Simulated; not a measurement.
**ScCoSn: stable or not**

It was relaxed at this level from a Materials Project cell.

The calculation used an electronic-structure code, DFT PBE, scalar-relativistic, plane waves, PAW. Plane waves to 420 eV, a 6×8×6 mesh through Γ for the 12-atom cell and 0.10 eV Gaussian smearing; no spin polarisation.

```xyz
12
Lattice="6.8439 0.0000 0.0000 0.0000 4.4284 0.0000 0.0000 0.0000 7.2503" Properties=species:S:1:pos:R:3 pbc="T T T"
Sc    6.7385    1.1071    5.6696
Sc    3.3166    1.1071    5.2059
Sc    0.1054    3.3213    1.5807
Sc    3.5273    3.3213    2.0444
Co    1.0214    1.1071    3.2414
Co    4.4434    1.1071    0.3838
Co    5.8225    3.3213    4.0089
Co    2.4005    3.3213    6.8665
Sn    5.3157    1.1071    2.8365
Sn    1.8937    1.1071    0.7886
Sn    1.5282    3.3213    4.4138
Sn    4.9502    3.3213    6.4617
```

The zero of energy is the elements' standard structures at the same level; no fitted shifts are applied. The references include grey tin.

Task: These tests were run: energy against the elements; random kick, then relaxation without symmetry; phonons on a 1×2×1 q mesh. What do they show?

Result:

```csv
test,result
energy against the elements,−0.47 eV/atom
"random kick, then relaxation without symmetry",returns
phonons on a 1×2×1 q mesh,no imaginary mode on the mesh
```

It fails none of these tests. Competing phases weren't compared here.

Trial moments died out on the coarse mesh, so the last step has no spin; another magnetic start might hold. The kick test ran on a coarse mesh. The run for the phonons used a 6×8×6 k mesh and Fermi–Dirac smearing of 0.15 eV.

Wall times, where recorded: PBE single point (12 atoms), 26 s; PBE cell relaxation (12 atoms), 2 min; PBE phonon run, 19 min. They ran on 4 threads of Intel Xeon 6975P-C (Granite Rapids). Launch command: `dft run input.yaml --threads 4 --pin off --max-ram 8192MiB --backend cpu --events-out ev --progress --plain --runs-dir out`. This isn't a like-for-like benchmark. The hosts were shared, and the program was a development build.
